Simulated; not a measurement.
Starting cell, hypothetical SiGe (wurtzite):

```
SiGe
1.0
    7.80103     0.00000     0.00000
   -1.95026     3.37794     0.00000
    0.00000     0.00000     6.44366
Ge Si
4 4
Direct
  0.33333   0.33333   0.99962
  0.83333   0.33333   0.99962
  0.16667   0.66667   0.49962
  0.66667   0.66667   0.49962
  0.33333   0.33333   0.62558
  0.83333   0.33333   0.62558
  0.16667   0.66667   0.12558
  0.66667   0.66667   0.12558
```

The atoms are displaced by Q × the pattern below (from a DFPT mode at M = (0.5, 0.0, 0.0), largest move 1; Q in Å), at fixed cell. (q is in reciprocal vectors of the primitive cell; the cell shown is doubled to hold the pattern.)

```tsv
atom	x	y	z
Ge1	0.049	0.028	-0.279
Ge2	-0.049	-0.028	0.279
Ge3	-0.049	-0.028	-0.279
Ge4	0.049	0.028	0.279
Si5	0.629	0.363	0.688
Si6	-0.629	-0.363	-0.688
Si7	-0.629	-0.363	0.688
Si8	0.629	0.363	-0.688
```

The numbers are results of PBEsol (plane waves to 420 eV, PAW, scalar-relativistic), not measurements. k mesh 5×10×5 (Γ-centred), Fermi-Dirac smearing 0.05 eV. The energy includes the smearing's −TS. As the smearing reaches across the gap at some points, energies and forces of such displacements shift with the k mesh and the smearing. SiGe was placed on the wurtzite prototype; in this space group it isn't among the measured cells at hand, so it is a hypothetical phase, unless it forms under other conditions. SiGe was relaxed with its symmetry unable to fall. ΔE is measured from the undisplaced structure. The last digit holds for this mesh only.

```
Q (Å)    ΔE (meV/cell)
-------  -------------
-0.2800         3009.6
-0.2333       withheld
-0.1867         1381.2
-0.1400          786.1
-0.0933          352.2
-0.0467           88.5
0.0000             0.0
0.0467            88.5
0.0933           352.2
0.1400           786.1
0.1867          1381.2
0.2333        withheld
0.2800          3009.6
```

Fit an even polynomial form (powers 2, 4, 6) to the given rows and predict ΔE at Q = -0.2333.

Least squares on the 11 given rows: ΔE = (40750)·Q² + (-34050)·Q⁴ + (49670)·Q⁶, in meV/cell with Q in Å; root-mean-square residual 0.12 meV/cell. At -0.2333 the fit gives 2125.1 meV/cell; the calculation gives 2126.5 meV/cell, so the prediction is off by -1.4 (-0.1 %). This miss comes mostly from the rounding of Q to four decimals, on so steep a curve, and not from the polynomial form; the higher coefficients are affected by it too. The quadratic term alone would give 2218.0 meV/cell.

(A displaced cell: forces are minus the slopes of the energy, force constants its curvatures, and phonons follow from these.)
